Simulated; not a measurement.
CoAs (NiAs type, P6_3/mmc) at seven volumes, the unnamed program at the PBEsol level (PAW), shape and atoms relaxed at each. One row is withheld.

| V (Å³/atom) | P (GPa) |
|---|---|
| 12.014 | ? |
| 12.410 | 13.20 |
| 12.806 | 6.03 |
| 13.202 | 0.00 |
| 13.598 | -5.08 |
| 13.994 | -9.34 |
| 14.391 | -12.92 |

Fit the shown pressures and predict the withheld one.

Third-order Birch–Murnaghan: P = (3/2)B₀(x^(7/2) − x^(5/2))[1 + (3/4)(B′ − 4)(x − 1)] with x = (V₀/V)^(2/3). Least squares on the six rows gives V₀ = 13.202 Å³/atom, B₀ = 184.1 GPa, B′ = 4.79. At V = 12.014, x = 1.0649 and P = 21.77 GPa. The run itself gave 21.72 GPa.

The start of the workflow was typed in or built on a structure type; neither database checked (COD, Materials Project) lists it. At ambient conditions CoAs takes the orthorhombic MnP type (Pnma), a distorted form of the NiAs type, so the cell here is not the ambient phase. The cell was relaxed with PBEsol under the symmetry of its start; whether a distortion lowers the energy is not shown. The first relaxation began with antiparallel moments on the Co atoms and lost them. The seven volumes were then run without starting moments; ferromagnetic order was not tried, so the fit holds for the non-magnetic state. The volume moved by -19 % from the start of the relaxation.

Potentials: the earlier of the program's two PAW sets. The files were generated under PBE; for other functionals the program regenerates the frozen cores, and for LDA and PBEsol the local potential too.
